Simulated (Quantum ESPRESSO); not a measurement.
**Electric field gradients in CsMgCl3 (changed cell)**

```xyz
10
Lattice="7.2929 0.0000 0.0000 -3.6465 6.3158 0.0000 0.0000 0.0000 6.1816" Properties=species:S:1:pos:R:3 pbc="T T T"
Cs     0.0000     4.2106     4.6362
Cs     3.6465     2.1053     1.5454
Mg     0.0000     0.0000     0.0000
Mg     0.0000     0.0000     3.0908
Cl     3.6465     4.3062     4.6362
Cl     0.0000     2.0097     1.5454
Cl    -1.9060     5.3110     1.5454
Cl     5.5525     1.0048     4.6362
Cl     1.7404     1.0048     4.6362
Cl     1.9060     5.3110     1.5454
```
The cell was made here from a computed Materials Project entry: Cl5 and its equivalents moved by 0.04 Å along (0.00, -1.00, 0.00), space group kept. The parent is CsMgCl3 in P6₃/mmc; whether this form has been observed was not checked. Stability against distortions was not tested.

Computed: field gradients by PBE PAW (JTH datasets; density from pw.x of a modified build of Quantum ESPRESSO, gradients reconstructed from it by a script), 25 Ha, k-mesh 4×4×4 through Γ.

| site | site symmetry | Vzz (10²¹ V/m²) | η_Q | ∣C_Q∣ (MHz) |
|---|---|---|---|---|
| Cs (atoms 1, 2) | -6m2 | 2.78 | 0.00 | 0.23 (¹³³Cs) |
| Mg (atoms 3, 4) | -3m | -0.32 | 0.00 | 1.52 (²⁵Mg) |
| Cl (atoms 5, 6, 7, 8, 9, 10) | mm2 | -5.05 | 0.45 | 9.97 (³⁵Cl) |

Quadrupole moments taken as inputs (sizes, barn, from the tables of PySCF and pymatgen): ¹³³Cs 0.00343, ²⁵Mg 0.199, ³⁵Cl 0.0817.

Principal values are ordered |Vxx| ≤ |Vyy| ≤ |Vzz|, η = (Vxx − Vyy)/Vzz, and C_Q = eQVzz/h is given by its size. Cores are frozen. Against all-electron runs on small test molecules, this scheme's |Vzz| missed by −3 to −9 % on Cl. Cs, Mg had no test against all-electron runs. Spin–orbit coupling is left out, a limit on Cs. The structure is static (0 K, no zero-point motion).
